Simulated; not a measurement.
Calculated quadrupolar parameters for Cs₃CdBr₅

The cell is a structure deposited in the COD whose atoms were relaxed with PBE, the cell held.

Space group I4/mcm (No. 140); a = 9.5630, c = 15.8619 Å.

| site | Wyckoff | site symmetry | x | y | z |
| --- | --- | --- | --- | --- | --- |
| Cs1 | 4a | 422 | 0.0000 | 0.0000 | 0.2500 |
| Cs3 | 8h | m.2m | 0.1561 | 0.6561 | 0.0000 |
| Cd | 4b | -42m | 0.5000 | 0.0000 | 0.2500 |
| Br9 | 4c | 4/m.. | 0.0000 | 0.0000 | 0.0000 |
| Br11 | 16l | ..m | 0.1534 | 0.6534 | 0.3494 |

One atom of each set is listed; the run and its k-mesh use a cell of 18 atoms with edges of 10.42, 10.42, 10.42 Å.

Level of theory: DFT, PBE, plane waves and PAW, scalar-relativistic, 420 eV cutoff, Γ-centred 4×4×4 k-points, Fermi–Dirac smearing 0.02 eV.

Conventions: |V_zz| ≥ |V_yy| ≥ |V_xx|, η = (V_xx − V_yy)/V_zz, C_Q = eQV_zz/h.

Cs-133: I = 7/2, Q = -3.430 mb; 81Br: I = 3/2, Q = 257.9 mb. Q values from Pyykkö, Mol. Phys. 116, 1328 (2018).

```csv
site,atoms,first shell,V_zz (10²¹ V/m²),η,C_Q (MHz)
Cs1,2,10 Br at 3.95–3.97 Å,-2.13,0.00,0.177
Cs3,4,8 Br at 3.51–3.80 Å; also 1 Cs at 4.22 Å,-6.35,0.17,0.527
Cd,2,4 Br at 2.61 Å,-1.65,0.00,–
Br9,2,6 Cs at 3.61–3.97 Å,0.62,0.00,3.84
Br11,8,1 Cd at 2.61 Å,23.4,0.00,146
```

An axis of threefold or higher order runs through Cs1, Cd and Br9, so V_zz lies along it and η is zero. At Br11 V_zz points along its bond to Cd (within 1°).

Cd has no stable isotope with a ground-state quadrupole moment in the table, so no C_Q is given.

Without spin–orbit coupling (the program notes it for Cd and Cs) the gradients can shift by some per cent, and by up to a factor of two, as the program warns.

The relaxation (3 steps) took 2.4 min of wall time (4.7 min of CPU time) and 1.8 GiB at its peak, on 2 threads of Intel Xeon Processor @ 2.50GHz (Skylake/Cascade Lake) (x86_64; 62 cores open to the job, memory cap 5.0 GiB, no GPU), a shared host with a load of 0.8 a core.
